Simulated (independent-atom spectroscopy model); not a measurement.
Calculated thin-foil intensities (RBEB ionisation, xraylib yields and rates) for an ideal detector. Only a fixed set of main lines is modelled (Kα, Kβ; from Sc Lℓ, Lη, Lα, Lβ1-4,6,15, Lγ1-3; from Gd Mα and Mβ, which are rough), and Siegbahn partners within 80 eV are merged at their weighted mean. Lines under 0.5 % are left out. Conditions: 300 keV beam, spectrum up to 10 keV.

Question: Every element of the compound shows at least one peak. Which elements are present, and in what ratio?

```tsv
energy (keV)	relative intensity
2.010	47.9
2.136	2.1
3.485	3.8
3.780	1.3
3.936	100.0
4.221	45.1
4.292	18.6
4.371	0.81
4.508	14.0
4.803	6.4
5.065	4.0
```

In this model the signal per atom, relative to the largest, is 0.959 for the peak at 2.010, 1.00 for the peak at 3.936.

Answer: PI₂. Assignments: 2.010 P Kα1,2, 2.136 P Kβ1,3, 3.485 I Lℓ, 3.780 I Lη, 3.936 I Lα1,2, 4.221 I Lβ1, 4.292 I Lβ3,4, 4.371 I Lβ6, 4.508 I Lβ2,15, 4.803 I Lγ1, 5.065 I Lγ2,3. Intensity over signal per atom gives P 47.9/0.959 ≈ 50, I 100.0/1.00 ≈ 100, in the ratio 1 : 2.
